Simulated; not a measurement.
**B3As4: a first pass over candidate cells**

Level of theory: DFT PBE, scalar-relativistic, plane waves, PAW. Each cell gets a short relaxation within its symmetry: 420 eV, a coarse mesh through Γ, smearing of 0.2 eV, at most 16 steps to 0.08 eV/Å and 0.8 GPa. No spin polarisation. Energies are free energies per atom, good to about 0.1 eV/atom between metallic cells, end volumes are rough, and groups of ends are read at 0.1 Å.

The candidates are structure types from databases with the species swapped and random cells on Wyckoff sites, with guessed sizes.

```tsv
#	made from	sites	V start (Å³/atom)
1	random sites (P-1)	B 2i, 1c; As 1h, 1e, 2i	18.3
2	random sites (P6/mmm)	B 2e, 1b; As 3g, 1a	19.5
3	Ti4H3 cell (P-42m)	B 1a, 1c, 1d; As 4n	16.4
4	random sites (P-6m2)	B 2i, 1e; As 3k, 1c	17.1
5	random sites (I4/mmm)	B 4e, 2a; As 4c, 4d	20.5
6	W3N4 cell (Pm-3m)	B 3c; As 1b, 3d	13.7
7	random sites (Im-3m)	B 6b; As 8c	18.6
8	random sites (P-6m2)	B 1b, 2g; As 2g, 2i	16.3
9	random sites (P-6m2)	B 2g, 1e; As 2h, 2g	20.9
10	random sites (Immm)	B 4g, 2c; As 8k	17.3
11	random sites (P-62m)	B 3f; As 1a, 3f	18.0
12	Fe3S4 cell (R-3m)	B 3b, 6c; As 6c, 6c	15.8
13	Ni3Sn4 cell (C2/m)	B 2a, 4i; As 4i, 4i	14.9
14	random sites (P-62m)	B 2d, 1b; As 3f, 1a	16.2
15	Sn4As3 cell (R-3m)	B 3a, 6c; As 6c, 6c	16.0
16	random sites (I4mm)	B 4b, 2a; As 8d	17.3
17	random sites (Immm)	B 4i, 2c; As 2a, 4h, 2d	20.0
18	random sites (P6/mmm)	B 2e, 1a; As 3f, 1b	16.5
19	random sites (P6/mmm)	B 2c, 1b; As 4h	16.6
20	Nb3S4 cell (P-3m1)	B 2c, 1b; As 2d, 2d	14.8
21	Ni3O4 cell (Cmmm)	B 4f, 2a; As 4h, 4i	17.7
22	random sites (P3m1)	B 3d; As 3d, 1a	21.0
23	random sites (P-62m)	B 3g; As 4h	20.4
24	random sites (C2/m)	B 4h, 2c; As 8j	16.2
```

Task: What does the screen give?

Result: The lowest end, though stopped early, has space group P-3m1 (No. 164) and 16.0 Å³/atom; only candidate 20 reaches it. The lowest start before relaxing, candidate 3, ends 0.25 eV/atom higher, so unrelaxed energies would have misled.

```csv
#,E start (eV/atom),E end (eV/atom),end group,V end (Å³/atom),finished,same end as
20,0.64,0.00,P-3m1,16.0,stopped early,-
15,0.68,0.14,R-3m,16.1,yes,-
22,2.61,0.15,P3m1,17.8,yes,-
24,3.10,0.15,C2/m,18.2,stopped early,-
12,0.49,0.17,R-3m,17.1,yes,-
13,0.86,0.20,C2/m,14.2,stopped early,-
3,0.42,0.25,P-42m,16.6,yes,-
1,1.22,0.29,P-1,16.0,stopped early,-
21,0.57,0.36,Cmmm,13.9,yes,-
5,1.18,0.40,I4/mmm,14.8,yes,-
16,1.52,0.43,I4/mmm,22.0,yes,-
10,0.93,0.51,Immm,14.7,yes,-
8,4.18,0.51,P-6m2,27.2,yes,-
6,0.53,0.53,Pm-3m,13.8,yes,-
11,4.23,0.65,P-62m,16.1,yes,-
23,0.91,0.66,P6/mmm,24.2,yes,-
9,3.98,0.67,P-6m2,18.1,stopped early,-
2,1.50,0.68,P6/mmm,24.1,yes,-
4,1.13,0.69,P-6m2,22.1,yes,-
18,2.97,0.71,P6/mmm,24.3,yes,2
17,3.08,0.74,Immm,17.6,yes,-
7,1.22,0.95,Im-3m,14.0,yes,-
19,1.07,0.97,P6/mmm,18.0,yes,-
14,2.40,1.03,P-62m,15.7,yes,-
```

Energies count from the lowest end; groups are read at 0.1 Å. Cells stopped early, at the step cap or the time limit, are upper bounds. Ends are matched loosely, so a merged end can be a slightly distorted copy, and ends listed apart can be strained forms of one structure.

Weakly bound directions are ill-defined at this level, which has no dispersion term (R-3m at 16.1 Å³/atom, P3m1, R-3m at 17.1 Å³/atom), and this can change margins and order among such cells. The runs shown took about 18 CPU minutes on Intel(R) Xeon(R) Platinum 8375C CPU @ 2.90GHz (Ice Lake), a shared host. Some types were kept out of the candidates beforehand, so the set may lack a known form.
